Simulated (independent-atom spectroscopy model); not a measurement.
Calculated thin-foil intensities (RBEB ionisation, xraylib yields and rates) for an ideal detector. Only a fixed set of main lines is modelled (Kα, Kβ; from Sc Lℓ, Lη, Lα, Lβ1-4,6,15, Lγ1-3; from Gd Mα and Mβ, which are rough), and Siegbahn partners within 80 eV are merged at their weighted mean. Lines under 0.5 % are left out. Conditions: 60 keV beam, spectrum up to 20 keV.

Question: Which composition gives this spectrum?

```
energy (keV)  relative intensity
       0.811                 6.2
       0.831                 1.5
       0.929               100.0
       0.949                25.7
       1.022                 5.0
       1.487                19.9
       4.993                0.76
       5.633                18.8
       6.196                 1.2
       6.206                 8.2
       6.317                 1.8
       6.587                 3.1
       7.183                 1.4
       7.482                0.71
       8.041                70.5
       8.905                 9.4
```

In this model the signal per atom, relative to the largest, is 1.00 for the peak at 0.929, 0.796 for the peak at 1.487, 0.751 for the peak at 5.633.

A. SmAlCu
B. SmAl₈Cu₄
C. SmAlCu₄
D. SmAl₃Cu

Answer: C. Assignments: 0.811 Cu Lℓ, 0.831 Cu Lη, 0.929 Cu Lα1,2, 0.949 Cu Lβ1, 1.022 Cu Lβ3,4, 1.487 Al Kα1,2, 4.993 Sm Lℓ, 5.633 Sm Lα1,2, 6.196 Sm Lβ4, 6.206 Sm Lβ1, 6.317 Sm Lβ3, 6.587 Sm Lβ2,15, 7.183 Sm Lγ1, 7.482 Sm Lγ2,3, 8.041 Cu Kα1,2, 8.905 Cu Kβ1,3. Intensity over signal per atom gives Cu 100.0/1.00 ≈ 100, Al 19.9/0.796 ≈ 25, Sm 18.8/0.751 ≈ 25, in the ratio 4 : 1 : 1.
